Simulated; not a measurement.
Task: Monolayer Mo$_{2}$CO$_{2}$ (M2XT2 MXene (mixed sites)-type, P3m1 in the vacuum cell, 5 atoms) is relaxed with the unnamed program at the r²SCAN+D4 level (PAW). What in-plane lattice and thickness result?

Result: a = 2.894 Å; 5.08 Å between the outermost nuclei.

Electronic character: metallic. Work function: 7.52 from the upper, 6.72 eV from the lower vacuum level. Step of the vacuum level across the layer: 0.80 eV. Gap with spin–orbit coupling: none. Bader charges: O -1.04 to -1.00, Mo +1.72 to +1.80, C -1.48 e.

The layer was typed in or built on a layer type; whether it exists free-standing was not checked. Symmetry was held in the r²SCAN+D4 relaxation; its stability against distortions is not shown here. No spin polarisation was allowed. No Hubbard U is applied. Scalar-relativistic: spin–orbit coupling is off unless named, which matters more the heavier the elements.

Potentials: the later of the program's two PAW sets.
